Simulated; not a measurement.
Input:

Input:
```yaml
crystal:
  lattice:
    - [8.622501977, 0.0, 0.0]
    - [0.0, 4.285294117, 0.0]
    - [-0.0333100511, 0.0, 8.5620786345]
  atoms:
    - { symbol: La, position: [0.7234040159, 0.7806468035, 0.8726794443] }
    - { symbol: La, position: [0.2765959841, 0.2193531965, 0.1273205557] }
    - { symbol: La, position: [0.2765959841, 0.2806468035, 0.6273205557] }
    - { symbol: La, position: [0.7234040159, 0.7193531965, 0.3726794443] }
    - { symbol: Se, position: [0.9974765715, 0.3266748303, 0.8845393552] }
    - { symbol: Se, position: [0.0025234285, 0.6733251697, 0.1154606448] }
    - { symbol: Se, position: [0.0025234285, 0.8266748303, 0.6154606448] }
    - { symbol: Se, position: [0.9974765715, 0.1733251697, 0.3845393552] }
    - { symbol: Se, position: [0.6341343194, 0.2408350898, 0.1256022594] }
    - { symbol: Se, position: [0.3658656806, 0.7591649102, 0.8743977406] }
    - { symbol: Se, position: [0.3658656806, 0.7408350898, 0.3743977406] }
    - { symbol: Se, position: [0.6341343194, 0.2591649102, 0.6256022594] }
kpoints:
  mp_grid: { grid: [4, 7, 4] }
  band_path:
    path:
      - [[0.0, 0.0, 0.0], [0.0, 0.5, 0.0], [0.0, 0.5, 0.5], [0.0, 0.0, 0.5], [0.0, 0.0, 0.0], [-0.5, 0.0, 0.5], [-0.5, 0.5, 0.5], [0.0, 0.5, 0.0], [-0.5, 0.5, 0.0], [-0.5, 0.0, 0.0], [0.0, 0.0, 0.0]]  # Γ-Z-D-B-Γ-A-E-Z-C_2-Y_2-Γ
      - [VBM, CBM]
    npoints: 11
hamiltonian:
  xc: r2scan
  pseudopotentials: { paw: { folder: ./paw }, kind: paw }
scf:
  n_extra_bands: 24
  convergence: { dr2_threshold: 0.0000000001 }
  occupations: { method: fixed }
checkpoint: { write: static.run }
output:
  forces: true
  stress: true
  eigenvalues: true
  cutoff_correction: 700 eV
  dos:
    e_range: [-15.0, 12.0]
    de: 0.05
    nscf_kmesh: { grid: [5, 10, 5] }
    projected: { site_lists: { cell: [La, Se] } }
```

Output (shortened):

```
La: projections on atomic orbitals take those of the free atom [Kr 4d10] 4f0 5s2 5p6 5d1 6s2, of charge +0.00 (hamiltonian.pseudopotentials.projection_atoms) …
Pseudopotential: La, paw, valence charge 11
Pseudopotential: Se, paw, valence charge 16
Functional definition: r2SCAN
Crystal: 12 atoms, lattice volume = 316.368 Å³
Basis set: ecut = 500 eV, 8021 PW (Γ), exchange–correlation on 256×128×256 points (64 copies of the dense FFT grid, shifted against one another)
Bands: 110, of which v1, the nominal top of the filled ones, is band 86 counted from 1 (85 counted from 0)
Symmetry: 4 space group operations
Space group: P21/c (ITA 14), of the structure as read, at distance tolerance 6.8e-5 Å
k-points: 40 of 112
SCF iter   1: F=—  HF=-68915.923260 eV  |F-HF|=—  |Δ(HF+E_count)|=         —  Δρ=7.53e-2  dr2=6.83e1  dr2_τ=3.60e-1  ethr=3.10e-3  ⟨swp⟩=3.9  Hψ=12954  notcnv=0  defer=506
WARN: iter 1: σ=0 fill of 86 bands saw a band overlap (occupied 10.4744 eV > unoccupied 9.7283 eV) — on an unconverged iterate often a transient of an (band_overlap_at_count)
preconditioner: auto → Resta (q_TF=auto, 2.465 Å⁻¹)
SCF iter   2: F=—  HF=-68909.487668 eV  |F-HF|=—  |Δ(HF+E_count)|=    6.44e0  Δρ=3.21e-2  dr2=3.10e0  dr2_τ=4.53e-1  ethr=3.10e-3  ⟨swp⟩=5.8  Hψ=12349  notcnv=0  defer=817
SCF iter   3: F=—  HF=-68909.103875 eV  |F-HF|=—  |Δ(HF+E_count)|=   3.84e-1  Δρ=1.92e-2  dr2=1.26e0  dr2_τ=1.78e-2  ethr=1.80e-3  ⟨swp⟩=4.5  Hψ=8852  notcnv=0  defer=842
SCF iter   4: F=—  HF=-68908.879823 eV  |F-HF|=—  |Δ(HF+E_count)|=   2.24e-1  Δρ=3.82e-3  dr2=1.61e-1  dr2_τ=2.63e-3  ethr=7.31e-4  ⟨swp⟩=4.3  Hψ=6984  notcnv=0  defer=864
SCF iter   5: F=—  HF=-68908.849551 eV  |F-HF|=—  |Δ(HF+E_count)|=   3.03e-2  Δρ=2.76e-3  dr2=7.37e-2  dr2_τ=5.47e-4  ethr=9.34e-5  ⟨swp⟩=3.8  Hψ=8506  notcnv=0  defer=874
SCF iter   6: F=—  HF=-68908.835454 eV  |F-HF|=—  |Δ(HF+E_count)|=   1.41e-2  Δρ=8.50e-4  dr2=7.47e-3  dr2_τ=2.08e-5  ethr=4.29e-5  ⟨swp⟩=5.3  Hψ=5640  notcnv=0  defer=878
SCF iter   7: F=—  HF=-68908.834273 eV  |F-HF|=—  |Δ(HF+E_count)|=   1.18e-3  Δρ=2.38e-4  dr2=3.25e-4  dr2_τ=1.29e-5  ethr=4.34e-6  ⟨swp⟩=4.8  Hψ=5833  notcnv=0  defer=880
SCF iter   8: F=—  HF=-68908.834126 eV  |F-HF|=—  |Δ(HF+E_count)|=   1.46e-4  Δρ=1.04e-4  dr2=4.15e-5  dr2_τ=7.68e-7  ethr=1.89e-7  ⟨swp⟩=2.8  Hψ=7340  notcnv=0  defer=880
SCF iter  13: F=-68908.834294 eV  HF=-68908.834294 eV  |F-HF|=2.91e-11  |Δ(HF+E_count)|=  3.64e-10  Δρ=1.36e-7  dr2=4.98e-11  dr2_τ=7.46e-13  ethr=1.00e-12  ⟨swp⟩=15.6  Hψ=29178  notcnv=0
SCF 1 converged in 13 iterations: F = -68908.834294 eV  dr2 = 4.98e-11
NSCF: frozen V_eff on 80 k-points
NSCF: frozen V_eff on 80 k-points
NSCF: frozen V_eff on 80 k-points
NSCF: frozen V_eff on 80 k-points
NSCF: frozen V_eff on 58 k-points
NSCF: frozen V_eff on 21 k-points
NSCF: frozen V_eff on 14 k-points
NSCF: frozen V_eff on 14 k-points
NSCF: frozen V_eff on 14 k-points
NSCF: frozen V_eff on 123 k-points
NSCF: frozen V_eff on 78 k-points
SCF converged after 13 iterations
Free energy (F): -68908.834294 eV
Harris-Foulkes:  -68908.834294 eV  (|F-HF|=2.91e-11)
Internal energy: -68908.834294 eV  (E = F + TS)
E sigma→0 (E₀):  -68908.834294 eV
Estimated correction to a cutoff of 700 eV: -0.009053 eV
Fermi energy:    9.850705 eV
--- Per-component energies (eV) ---
  E_band       = -3130.047367
  E_kinetic    = 1630.894074
  E_local      = -22616.861099  (includes V_loc(G=0)·N_el)
  E_nonlocal   = -2488.547612
  E_hartree    = 11791.533642
  E_xc         = -1192.956486
  E_vxc        = -1412.820213  (∫ρ·V_xc dr)
  E_paw        = -38890.868047  (= ΣΔE_a)
  E_vpaw       = -1895.052329  (= ΣTr[D̂ρ^β])
  E_aug_tail   = -0.000069  (compensation charges beyond the density's cutoff)
  E_vtau       = 69.272616  (kinetic-family band-sum trace: ∫τ·v_τ [+ j·A + Jᵃ·Aᵃ] dr)
  E_ewald      = -17128.183510
  E_core_change = -13.845188  (= ΣΔE_core)
  E_smearing   =  0.000000  (= −TS)
  E_closure    =  0.000000  (closes the sum)
  Σ components = -68908.834294   (vs F -68908.834294, Δ=0.00e0)
  [band-id]    e_kinetic+e_local+e_nonlocal+2·e_hartree+e_vxc+e_vpaw+e_augmentation_tail+e_vtau = -3130.047347   (vs E_band -3130.047367, Δ=1.95e-5)
--- Forces (eV/Å), atoms counted from 1 ---
  atom   1  La    -0.00062022     0.00068021    -0.00036036
  atom   2  La     0.00062022    -0.00068021     0.00036036
  atom   3  La     0.00062022     0.00068021     0.00036036
  atom   4  La    -0.00062022    -0.00068021    -0.00036036
  atom   5  Se     0.00053487    -0.00012867     0.00039909
  atom   6  Se    -0.00053487     0.00012867    -0.00039909
  atom   7  Se    -0.00053487    -0.00012867    -0.00039909
  atom   8  Se     0.00053487     0.00012867     0.00039909
  atom   9  Se    -0.00018882    -0.00023033     0.00055396
  atom  10  Se     0.00018882     0.00023033    -0.00055396
  atom  11  Se     0.00018882    -0.00023033    -0.00055396
  atom  12  Se    -0.00018882     0.00023033     0.00055396
  max |Σ_I F_I| component: 4.34e-19 eV/Å
--- Stress (GPa, compression-positive) ---
       -0.001461       0.000000      -0.000531
        0.000000      -0.002502       0.000000
       -0.000531       0.000000      -0.001331
  P = ⅓ Tr σ = -0.0018 GPa (-0.018 kbar)
--- Band table (eV; the first three rows and the last of 40) ---
  k-point 0: bands = ["-38.7191", "-38.7156", "-38.6613", "-38.6578", "-38.6407", "-38.6395", "-38.6306", "-38.6290", "-38.6228", "-38.6218", "-38.6131", "-38.6116", "-38.4485", "-38.4484", "-38.4472", "-38.4471", "-38.4470", "-38.4469", "-38.4446", …
  k-point 1: bands = ["-38.7186", "-38.7162", "-38.6607", "-38.6583", "-38.6405", "-38.6397", "-38.6304", "-38.6293", "-38.6226", "-38.6219", "-38.6129", "-38.6118", "-38.4485", "-38.4484", "-38.4472", "-38.4471", "-38.4470", "-38.4469", "-38.4446", …
  k-point 2: bands = ["-38.7174", "-38.7174", "-38.6595", "-38.6595", "-38.6401", "-38.6401", "-38.6299", "-38.6299", "-38.6223", "-38.6223", "-38.6123", "-38.6123", "-38.4485", "-38.4485", "-38.4472", "-38.4472", "-38.4469", "-38.4469", "-38.4446", …
  k-point 39: bands = ["-38.7171", "-38.7171", "-38.6599", "-38.6599", "-38.6400", "-38.6400", "-38.6296", "-38.6296", "-38.6224", "-38.6224", "-38.6125", "-38.6125", "-38.4487", "-38.4487", "-38.4467", "-38.4467", "-38.4463", "-38.4463", "-38.4454", …
```

Cost: roughly 24 core-minutes on shared cores.

Space group P2_1/c. The workflow started from a Materials Project entry (that database holds measured and hypothetical structures alike); the Crystallography Open Database copy checked does not list it. Its standing as an ambient phase is unchecked. Symmetry was held in the r²SCAN relaxation; its stability against distortions is not shown here. Scalar-relativistic: spin–orbit coupling is off unless named, which matters more the heavier the elements.

Potentials: the earlier of the program's two PAW sets. The files were generated under PBE; for other functionals the program regenerates the frozen cores, and for LDA and PBEsol the local potential too.

The program is a plane-wave DFT code.
